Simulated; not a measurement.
HfRh:
```yaml
crystal:
  lattice:
    - [3.27392, 0.00000, 0.00000]
    - [0.00000, 3.27392, 0.00000]
    - [0.00000, 0.00000, 3.27392]
  atoms:
    - { symbol: Hf, position: [0.00000, 0.00000, 0.00000] }
    - { symbol: Rh, position: [0.50000, 0.50000, 0.50000] }
```

Relaxed with PBE.

Map the electron localisation function on the plane through (0.000, 0.000, 0.000) spanned by u = [1, 0, 0] and v = [0, 1, 1] in lattice vectors, from DFT-PBE with PAW potentials.

x is the fraction of u, y of v (the angle between them is 90°; rows are the nearest grid lines); atoms in the plane: Hf at (0.00, 0.00), Rh at (0.50, 0.50).
```
y \ x   0.000  0.0625  0.188  0.250  0.375  0.438  0.562  0.625  0.750  0.812  0.938   1.00
------  -----  ------  -----  -----  -----  -----  -----  -----  -----  -----  -----  -----
1.00    0.764   0.807  0.786  0.525  0.096  0.156  0.156  0.096  0.525  0.786  0.807  0.764
0.913   0.848   0.848  0.676  0.368  0.126  0.227  0.227  0.126  0.368  0.676  0.848  0.848
0.826   0.569   0.527  0.237  0.149  0.273  0.353  0.353  0.273  0.149  0.237  0.527  0.569
0.783   0.236   0.216  0.149  0.183  0.313  0.321  0.321  0.313  0.183  0.149  0.216  0.236
0.696   0.226   0.238  0.296  0.288  0.313  0.350  0.350  0.313  0.288  0.296  0.238  0.226
0.609   0.372   0.346  0.243  0.313  0.636  0.703  0.703  0.636  0.313  0.243  0.346  0.372
0.522   0.331   0.292  0.226  0.407  0.743  0.775  0.775  0.743  0.407  0.226  0.292  0.331
0.478   0.331   0.292  0.226  0.407  0.743  0.775  0.775  0.743  0.407  0.226  0.292  0.331
0.391   0.372   0.346  0.243  0.313  0.636  0.703  0.703  0.636  0.313  0.243  0.346  0.372
0.304   0.226   0.238  0.296  0.288  0.313  0.350  0.350  0.313  0.288  0.296  0.238  0.226
0.217   0.236   0.216  0.149  0.183  0.313  0.321  0.321  0.313  0.183  0.149  0.216  0.236
0.174   0.569   0.527  0.237  0.149  0.273  0.353  0.353  0.273  0.149  0.237  0.527  0.569
0.0870  0.848   0.848  0.676  0.368  0.126  0.227  0.227  0.126  0.368  0.676  0.848  0.848
0.000   0.764   0.807  0.786  0.525  0.096  0.156  0.156  0.096  0.525  0.786  0.807  0.764
```

The density is the valence pseudo-density with augmentation charge, so density and ELF within about 1 Å of a nucleus are not all-electron values.

Space group Pm-3m (CsCl type). The workflow started from a Materials Project entry (that database holds measured and hypothetical structures alike); the Crystallography Open Database files this formula in space group No. 221, but the cells were not matched. Its standing as an ambient phase is unchecked. The cell was relaxed with PBE under the symmetry of its start; of distortions, only those at the zone centre were tested. The run is not spin-polarised. Scalar-relativistic: spin–orbit coupling is off unless named, which matters more the heavier the elements.

Potentials: the later of the program's two PAW sets.
